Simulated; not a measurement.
# PaTl3 (TiAl3-type structure)

Level of theory: DFT, PBE, scalar-relativistic, collinear spin; plane waves to 420 eV with PAW datasets, 10×10×10 k-mesh, Gaussian smearing of 0.05 eV; PAW files: the program's generated set soft_2.

```yaml
crystal:
  lattice:
    - [-2.34013, 2.34013, 5.01543]
    - [2.34013, -2.34013, 5.01543]
    - [2.34013, 2.34013, -5.01543]
  atoms:
    - { symbol: Pa, position: [0.00000, 0.00000, 0.00000] }
    - { symbol: Tl, position: [0.50000, 0.50000, 0.00000] }
    - { symbol: Tl, position: [0.75000, 0.25000, 0.50000] }
    - { symbol: Tl, position: [0.25000, 0.75000, 0.50000] }
```

The cell came from substitution into a structure type; no database entry of this phase was matched, which doesn't show that none exists.

Magnetic state: ferromagnetic, site spin moments Pa 0.97 μB.

The geometry was relaxed with PBE and stays fixed; the gap of the first row includes a band path, the others are on their meshes. A negative pressure means that the level wants a smaller cell.

```json
{"level": "PBE", "k-mesh": "10×10×10", "gap (eV)": "metal", "P (GPa)": "0.0", "largest spin moment (μB)": "0.97", "f electrons (Löwdin)": "1.71"}
{"level": "PBEsol", "k-mesh": "10×10×10", "gap (eV)": "metal", "P (GPa)": "-4.0", "largest spin moment (μB)": "0.73", "f electrons (Löwdin)": "1.68"}
```

And under LDA (10×10×10): gap, the largest spin moment, pressure?

Gap zero (metallic), pressure -6.2 GPa, largest spin moment 0.00 μB.

**Reading the ladder.**

The pressures rise from LDA over PBEsol to PBE. The gradient terms favour an uneven density and so weaken the binding; PBEsol's are smaller than PBE's, and LDA has none.

No row holds spin–orbit coupling, which matters for elements this heavy.

The run wasn't fully tested for a lower electronic state.

LDA ended with other occupations of the open shell than the first row, so part of its shift is a change of state.

Pressures are a third of the stress tensor's trace.

Timing: 3 of the runs behind this (inputs of 4 atoms) needed 45 s to 2.4 min of wall time each, on 2 threads (processor not recorded). Among them: PBEsol single point, 45 s; LDA single point, 93 s. Each time covers all that its run computed. The program was a development build.
